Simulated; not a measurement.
Monolayer W2CTe2 (M2XT2 MXene (hcp sites)-type, P-3m1 in the vacuum cell, 5 atoms) is relaxed with r²SCAN+D4 (plane waves, PAW). What in-plane lattice and thickness result?

a = 3.251 Å; 6.38 Å between the outermost nuclei.

Electronic character: metallic. Work function: 3.67 eV. Gap with spin–orbit coupling: none.

The layer was typed in or built on a layer type; whether it exists free-standing was not checked. Symmetry was held in the r²SCAN+D4 relaxation; whether a distortion lowers the energy is not shown. No spin polarisation was allowed. Scalar-relativistic: spin–orbit coupling is off unless named, which matters more the heavier the elements.

Potentials: the later of the program's two PAW sets.
